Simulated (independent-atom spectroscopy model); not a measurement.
HoMnO₃: ion backscattering

Material: HoMnO₃, density 7.243 g/cm³ (from a DFT-relaxed cell). Simulated ion backscattering from a thin film (Rutherford cross sections with L'Ecuyer screening, mean atomic weights, no energy loss or resonances); ideal resolution, and atoms about as light as the ion give no peak.

Conditions: 1.5 MeV ⁴He ions, scattering angle 170°.

```
energy (keV)  assignment  relative intensity  kinematic factor  cross section (b/sr)
         544           O                 3.8            0.3625                 0.132
        1123          Mn                14.0            0.7485                  1.44
        1362          Ho               100.0            0.9081                  10.3
```
